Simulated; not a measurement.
Convex hull of Be–Br–F

Method: DFT PBE, scalar-relativistic, plane waves, PAW. All cells share a 420 eV cutoff and Γ-centred k meshes spaced at most about 0.3 Å⁻¹ (about 0.25 or finer for metals, 2π included). No spin polarisation.

Formation energies are uncorrected and refer to the elements' standard structures at the same level (F₂ as a molecule). The references include crystalline Br.

Temperature and zero-point effects are left out. Weakly bound directions are ill-defined at this level, which has no dispersion term (BeBr2 Ibam, BeBr3 P6_3/mmc, BrF3 Cmc2_1, BrF5 Cmc2_1, BeBrF P4/nmm and others). Kohn–Sham gaps at this level usually fall short of measured ones. In Be4F7 Cmmm, BeBr3F4 Pm an odd number of electrons in the primitive cell allows no gap without spin; a larger cell or a magnetic state could open one. A magnetic state wasn't ruled out in cells without spin, among them Be3F4 P-43m, Be4F7 Cmmm. The reference form of Br is held partly by dispersion forces, which this level lacks.

Database cells and invented structures were relaxed alike (other known phases may be missing); the table has the lowest at each composition (cells that fell apart into unbonded atoms are left out). The Crystallography Open Database lists cells of BeF2 in space groups or compositions that no row was matched to. With those missing, distances from the hull are lower bounds, and a phase on this hull needn't be on the true one. Materials Project cells can be hypothetical.

```
  phase    lowest structure                                                                     reached from  V (Å³/atom)  ΔE_f (eV/atom)  above hull (eV/atom, at least)  gap on mesh (eV)
  Be7Br     Fm-3m (No. 225)                                                                      random cell         10.5           0.726                           0.922              0.00
   BeBr  P6_3/mmc (No. 194)                                           close-packed anion layers stacked ABAC         18.7           0.559                           1.341              0.00
  BeBr2       Ibam (No. 72)                                                         a Materials Project cell         34.3          -1.043                           0.000              5.17
  BeBr3  P6_3/mmc (No. 194)                                                            La3Al type (P6_3/mmc)         40.7          -0.347                           0.435              0.00
  Be3F4     P-43m (No. 215)                                                              Ge3As4 type (P-43m)         11.0          -1.709                           1.082              0.00
  Be4F7       Cmmm (No. 65)                   3-, 4-connected net, bridging atoms on its edges, bridges bent         20.3          -2.817                           0.291              0.00
   BeF2     I-42d (No. 122)  4-connected net, bridging atoms on its edges, bridges bent, changed on relaxing         13.7          -3.256                           0.000              8.19
   BrF3     Cmc2_1 (No. 36)                                                         a Materials Project cell         20.2          -0.911                           0.000              2.24
   BrF5     Cmc2_1 (No. 36)                                                         a Materials Project cell         19.5          -0.966                           0.000              3.57
  BeBrF    P4/nmm (No. 129)                                                             MgCuAs type (P4/nmm)         17.6          -1.175                           0.974              3.02
BeBr3F4          Pm (No. 6)                                                                Fe3NiP4 type (Pm)         23.4          -1.336                           0.188              0.00
```

On the hull of the phases computed: BeBr2, BeF2, BrF3, BrF5. The deepest is BeF2 at -3.256 eV/atom. Invented structures that reach it: BeF2.

BeBr3F4 in this cell would release 188 meV/atom by parting into 29.2 % Br + 37.5 % BeF2 + 33.3 % BrF3 (shares of atoms). Be4F7 in this cell would release 291 meV/atom by parting into 4.5 % Be + 95.5 % BeF2 (shares of atoms). BeBr3 in this cell would release 0.43 eV/atom by parting into 25.0 % Br + 75.0 % BeBr2 (shares of atoms). Some types were kept out of the candidates beforehand, so the set may lack a known form.
